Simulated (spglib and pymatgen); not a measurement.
Consider the following.

```cif
data_F2O2Y2
_chemical_formula_sum 'Y2 O2 F2'
_space_group_name_H-M_alt 'P 1'
_space_group_IT_number 1
_cell_length_a 6.66708
_cell_length_b 6.66708
_cell_length_c 6.66708
_cell_angle_alpha 33.077
_cell_angle_beta 33.077
_cell_angle_gamma 33.077
loop_
_space_group_symop_operation_xyz
  'x, y, z'
loop_
_atom_site_label
_atom_site_type_symbol
_atom_site_fract_x
_atom_site_fract_y
_atom_site_fract_z
_atom_site_occupancy
Y1 Y 0.74157 0.74157 0.74157 1
Y2 Y 0.25843 0.25843 0.25843 1
O1 O 0.62117 0.62117 0.62117 1
O2 O 0.37883 0.37883 0.37883 1
F1 F 0.13052 0.13052 0.13052 1
F2 F 0.86948 0.86948 0.86948 1
```

**Question.** Reduce this cell to its standard setting and name the space group.

**Answer.** Trigonal, point group -3m, Pearson symbol hR6; the primitive cell holds 6 atoms. Sites, in one of the equivalent choices of origin:

Space group R-3m, hexagonal axes (No. 166); a = 3.796 Å, b = 3.796 Å, c = 18.890 Å, α = 90.00°, β = 90.00°, γ = 120.00°

```
atom  site  symmetry       x       y       z
----  ----  --------  ------  ------  ------
Y       6c        3m  0.0000  0.0000  0.2584
O       6c        3m  0.0000  0.0000  0.3788
F       6c        3m  0.0000  0.0000  0.1305
```

Structure: Materials Project mp-3637, relaxed with DFT. Analysis: spglib and pymatgen, 0.01 Å.
